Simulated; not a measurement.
# Formation energy of ThGe₃ in the TiAl3-type structure

Level of theory: DFT, PBE, scalar-relativistic, no spin polarisation; plane waves to 420 eV with PAW datasets, Γ-centred 12×12×12 mesh, 0.05 eV Gaussian smearing; PAW files: the program's generated set soft_2.

The cell came from substitution into a structure type; whether the compound takes it is for experiment to say.

The structure is tetragonal, space group I4/mmm (No. 139). The conventional cell has a = 4.245 Å, b = 4.245 Å, c = 9.748 Å, α = 90.00°, β = 90.00°, γ = 90.00°. Th (site symmetry 4/mmm) has 12 Ge at 3.00 to 3.23 Å as nearest neighbours. Ge (site symmetry 4/mmm) is surrounded by 4 Th at 3.00 Å and 8 Ge at 3.23 Å. Ge (site symmetry -4m2) is surrounded by 8 Ge at 3.00 to 3.23 Å and 4 Th at 3.23 Å. (Neighbours are counted to 15 % beyond the shortest distance.)

The elements were computed in their standard states with the same datasets, cutoff and functional (metals past bismuth relaxed, though not below 94.5 % of their measured volumes, the rest of the way estimated from pressure and bulk modulus). Total energies depend on the potentials used, so only differences within one code and one set of settings carry meaning.

Energy of the relaxed cell (4 atoms, smearing extrapolated to zero): -26119.933 eV. Elements, in eV/atom: Th -13233.677, Ge -4294.984.

Task: What is the formation energy?

Result: [-26119.933 − (1 × -13233.677 + 3 × -4294.984)] / 4 = -0.33 eV/atom, or -31 kJ per mole of atoms.

The value is for 0 K, without zero-point energy. A negative value shows stability against the elements alone, not against other compounds or structures.

Scalar-relativistic only: spin–orbit splittings of the heavy atoms' levels are missing.

Wall-clock times with 4 atoms in the input, where recorded: PBE fixed-volume relaxation (7 runs), 42 to 55 s each; PBE single point, 74 s. They ran on 2 threads of Arm Neoverse V1. Launch command: `dft run input.yaml --threads 2 --pin off --max-ram 3072MiB --backend cpu --events-out ev --progress --plain --runs-dir out`. This isn't a like-for-like benchmark. The hosts were shared, and the program was a development build.
